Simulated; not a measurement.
According to plane-wave PAW PBEsol, Tc in the hcp (Mg type) structure (P6_3/mmc) relaxes to a = 2.724 Å, c = 4.358 Å. Tc has 12 nearest neighbours from 2.69 Å (anticuboctahedral).

Electronic character: metallic (no gap).

Symmetry was held in the PBEsol relaxation. No spin polarisation was allowed. Axis ratios of metals converge slowly with the k-mesh, so a and c are less sure than the volume. Spin–orbit coupling is left out wherever it is not named.

Potentials: the earlier of the program's two PAW sets. The files were generated under PBE; for other functionals the program regenerates the frozen cores, and for LDA and PBEsol the local potential too.
